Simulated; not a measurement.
ZnInGaO₄ in space group R3m (No. 160; Pearson symbol hR7), an ordered model with Zn and Ga in separate layers (in the real crystal, R-3m, they share sites at random), under volume change, PBEsol (plane waves, PAW), shape and atoms relaxed at each volume.

```json
[
 {"V (Å³/atom)": "10.621", "E − E(relaxed) (meV/atom)": "60.1", "P (GPa)": "20.00", "gap on the k-mesh (eV)": "1.54"},
 {"V (Å³/atom)": "10.971", "E − E(relaxed) (meV/atom)": "25.2", "P (GPa)": "12.20", "gap on the k-mesh (eV)": "1.41"},
 {"V (Å³/atom)": "11.321", "E − E(relaxed) (meV/atom)": "6.0", "P (GPa)": "5.60", "gap on the k-mesh (eV)": "1.29"},
 {"V (Å³/atom)": "11.671", "E − E(relaxed) (meV/atom)": "0.0", "P (GPa)": "0.01", "gap on the k-mesh (eV)": "1.17"},
 {"V (Å³/atom)": "12.022", "E − E(relaxed) (meV/atom)": "5.3", "P (GPa)": "-4.73", "gap on the k-mesh (eV)": "1.06"},
 {"V (Å³/atom)": "12.372", "E − E(relaxed) (meV/atom)": "20.1", "P (GPa)": "-8.74", "gap on the k-mesh (eV)": "0.96"},
 {"V (Å³/atom)": "12.722", "E − E(relaxed) (meV/atom)": "43.0", "P (GPa)": "-12.12", "gap on the k-mesh (eV)": "0.86"}
]
```

**Question.** What does a third-order Birch–Murnaghan fit give for V₀, B₀ and B′?

**Answer.** V₀ = 11.67 Å³/atom, B₀ = 171 GPa, B′ = 4.5.

**Question.** How does the gap respond to pressure near equilibrium?

**Answer.** dE_g/d ln V ≈ -3.8 eV, so dE_g/dP = −(dE_g/d ln V)/B₀ ≈ 22 meV/GPa (for the gap sampled on this mesh).

Symmetry was held in the PBEsol relaxation. Scalar-relativistic: spin–orbit coupling is off unless named, which matters more the heavier the elements.

Potentials: the earlier of the program's two PAW sets. The files were generated under PBE; for other functionals the program regenerates the frozen cores, and for LDA and PBEsol the local potential too.
